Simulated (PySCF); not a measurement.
A molecule has these computed properties:

```
Quantity                                                                                          Result
--------------------------------------------------------------------------------------------  ----------
mean static polarisability (HF/def2-TZVPD, PySCF; gas phase, geometry PBE0-D3(BJ)/def2-SVP)   53.5 bohr³
highest occupied level (HF/def2-TZVPD, PySCF; gas phase, geometry PBE0-D3(BJ)/def2-SVP)        -18.52 eV
mean static polarisability (PBE/def2-TZVPD, PySCF; gas phase, geometry PBE0-D3(BJ)/def2-SVP)  56.9 bohr³
orbital gap (HF/def2-TZVPD, PySCF; gas phase, geometry PBE0-D3(BJ)/def2-SVP)                    11.31 eV
highest occupied level (PBE/def2-TZVPD, PySCF; gas phase, geometry PBE0-D3(BJ)/def2-SVP)       -13.96 eV
orbital gap (PBE/def2-TZVPD, PySCF; gas phase, geometry PBE0-D3(BJ)/def2-SVP)                    2.10 eV
```

Task: Which substance is it?
A) CClF (SMILES F[C]Cl)
B) Cl2OV+ (SMILES [O]=[V+]([Cl])[Cl])
C) F2OV+ (SMILES [O]=[V+]([F])[F])
D) ClGe+ (SMILES [Cl][Ge+])

Result: B, Cl2OV+ (SMILES [O]=[V+]([Cl])[Cl]). The others differ: CClF (SMILES F[C]Cl) has highest occupied level -6.69 eV (PBE/def2-TZVPD, PySCF; gas phase, geometry ωB97X-D3(BJ)/def2-TZVP) and mean static polarisability 31.6 bohr³ (PBE/def2-TZVPD, PySCF; gas phase, geometry ωB97X-D3(BJ)/def2-TZVP); ClGe+ (SMILES [Cl][Ge+]) has orbital gap 4.62 eV (PBE/def2-TZVPD, PySCF; gas phase, geometry r2SCAN-D4/def2-TZVP) and mean static polarisability 33.9 bohr³ (PBE/def2-TZVPD, PySCF; gas phase, geometry r2SCAN-D4/def2-TZVP); F2OV+ (SMILES [O]=[V+]([F])[F]) has mean static polarisability 27.3 bohr³ (PBE/def2-TZVPD, PySCF; gas phase, geometry B3LYP-D3(BJ)/def2-SVP) and orbital gap 3.40 eV (PBE/def2-TZVPD, PySCF; gas phase, geometry B3LYP-D3(BJ)/def2-SVP).
